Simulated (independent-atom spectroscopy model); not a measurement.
## Neutron scattering length density of Al₁₁Cr₄

Material: Al₁₁Cr₄, density 3.769 g/cm³ (from a DFT-relaxed cell). Computed from tabulated neutron scattering lengths and cross sections; absorption goes as the wavelength, and magnetic scattering is left out.

Wavelength 10 Å.

| Item | Value |
| --- | --- |
| Scattering length density | 2.36 × 10⁻⁶ Å⁻² |
| Critical q | 0.0109 Å⁻¹ |
| Absorption coefficient | 0.369 cm⁻¹ |
| Incoherent coefficient | 0.0333 cm⁻¹ |
| N × coherent cross section (no crystal structure) | 0.104 cm⁻¹ |
| 1/e length, absorption and incoherent | 24.9 mm |
| X-ray scattering length density at Cu Kα (rₑNΣf₁, Henke) | 30.5 × 10⁻⁶ Å⁻² |
